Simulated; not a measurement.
A relaxed database cell of BaTiO$_{3}$: Amm2 (No. 38), oS10; a = 3.9497 Å, b = 5.6571 Å, c = 5.6778 Å, α = β = γ = 90.00°; Ba 2a (0.000, 0.000, 0.004); Ti 2b (0.500, 0.500, 0.016); O 4e (0.500, 0.254, 0.236); O 2a (0.000, 0.000, 0.488). These are PBEsol (plane waves to 420 eV, PAW, scalar-relativistic) values and carry that method's errors. Element references, the lowest calculated here: Ba (Im-3m), Ti (P6₃/mmc), O (C2/m, ferromagnetic, forced by one molecule a cell; α-O2 is antiferromagnetic); gases are represented by their molecular solids.

Total energies (eV/atom, σ → 0; comparable only within this code, potentials and settings):

```json
[
 {"phase": "BaTiO3 (Amm2)", "E (eV/atom)": "-2005.497"},
 {"phase": "Ba (Im-3m)", "E (eV/atom)": "-5862.610"},
 {"phase": "Ti (P6₃/mmc)", "E (eV/atom)": "-2473.897"},
 {"phase": "O (C2/m)", "E (eV/atom)": "-558.291"},
 {"phase": "BaO (Fm-3m)", "E (eV/atom)": "-3213.044"}
]
```

**Question.** What is the formation energy of this Amm2 form of BaTiO3 from the elements?

**Answer.** E_f = -2005.497 − [1 × (-5862.610) + 1 × (-2473.897) + 3 × (-558.291)] / 5 = -3.22 eV/atom (-16.1 eV per formula unit).

A lower structure of this composition may exist. Known forms of BaTiO3 include space group No. 99, 221.

Static energies, no anion corrections, no zero-point energy. Values are rounded to 0.01 eV/atom. Not shown to be the ambient phase of their composition (a lower form may be missing, and a cell relaxed within its start's symmetry can be a saddle point): BaTiO3 (Amm2). The compounds carry no spin polarisation.
